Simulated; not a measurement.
According to r²SCAN (plane waves, PAW), ZrGe in the orthorhombic phase (Pnma; Zr on 4c, Ge on 4c) relaxes to a = 7.098 Å, b = 3.921 Å, c = 5.406 Å. Against the elements it lies at -0.88 eV/atom, with no fitted shifts.

Electronic character: metallic (no gap). Gap from r²SCAN with spin–orbit coupling: none (metallic).

The bulk modulus is 131 GPa. Bader charges are Zr +1.36, Ge -1.36 e.

The workflow started from a Materials Project entry (that database holds measured and hypothetical structures alike); the Crystallography Open Database copy checked does not list it. Whether it is the stable phase at ambient conditions was not checked. The cell was relaxed with r²SCAN under the symmetry of its start; whether a distortion lowers the energy is not shown. No spin polarisation was allowed. The references are the lowest solids computed at this level, not always the standard phases. Spin–orbit coupling is left out wherever it is not named.

Potentials: the later of the program's two PAW sets.
